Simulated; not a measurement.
FeS$_{2}$ in space group Pa-3 (No. 205; Fe on 4a, S on 8c) under volume change, HSE06 in a plane-wave PAW code, shape and atoms relaxed at each volume.

| V (Å³/atom) | E − E(relaxed) (meV/atom) | P (GPa) | gap on the k-mesh (eV) |
|---|---|---|---|
| 12.087 | 53.9 | 15.95 | 2.34 |
| 12.486 | 22.4 | 9.61 | 2.46 |
| 12.884 | 5.2 | 4.35 | 2.58 |
| 13.283 | 0.0 | -0.01 | 2.70 |
| 13.681 | … | … | … |
| 14.080 | … | … | … |
| 14.478 | 37.2 | -9.14 | 3.04 |

Question: What belongs in the gaps?

Answer: 
- 13.681, E − E(relaxed) (meV/atom): 4.7
- 13.681, P (GPa): -3.63
- 13.681, gap on the k-mesh (eV): 2.82
- 14.080, E − E(relaxed) (meV/atom): 17.6
- 14.080, P (GPa): -6.62
- 14.080, gap on the k-mesh (eV): 2.94

Question: What does a third-order Birch–Murnaghan fit give for V₀, B₀ and B′?

Answer: V₀ = 13.28 Å³/atom, B₀ = 132 GPa, B′ = 5.2.

Question: How does the gap respond to pressure near equilibrium?

Answer: dE_g/d ln V ≈ 3.9 eV, so dE_g/dP = −(dE_g/d ln V)/B₀ ≈ -30 meV/GPa (for the gap sampled on this mesh).

The HSE06 relaxation kept the symmetry of its start. The workflow began spin-polarised and lost its moments.

Potentials: the later of the program's two PAW sets.
